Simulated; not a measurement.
Na:
Space group P6₃/mmc (No. 194); a = b = 3.7783 Å, c = 6.1075 Å, α = β = 90.00°, γ = 120.00°

```
atom  site  symmetry       x       y       z
----  ----  --------  ------  ------  ------
Na      2c      -6m2  0.3333  0.6667  0.2500
```

Relaxed with r²SCAN.

**Question.** Decompose the optical modes at the zone centre into irreducible representations, and say which are infrared and Raman allowed.

**Answer.** Point group 6/mmm: Γ_opt = B1g + E2g. Infrared: none. Raman: E2g.

**Question.** Assign frequencies (DFPT, the unnamed program at the r²SCAN level (PAW)).

**Answer.** E2g 57, B1g 137 cm⁻¹.

Subscripts of B labels follow the axes of the standard setting.

Space group P6_3/mmc (hcp (Mg type)). The first step of the workflow began from a Materials Project structure, measured or hypothetical; the Crystallography Open Database files this formula in space group No. 194, but the cells were not matched. It is not the phase usual at ambient conditions (space group No. 229). The cell keeps a stress of up to 0.2 GPa. The r²SCAN relaxation kept the symmetry of its start; of distortions, only those at the zone centre were tested. As this level gives no gap, phonon frequencies hold no LO–TO term and depend on the k-mesh and smearing (Fermi–Dirac, 0.1 eV here). Axis ratios of metals converge slowly with the k-mesh, so a and c are less sure than the volume.

Potentials: the later of the program's two PAW sets.
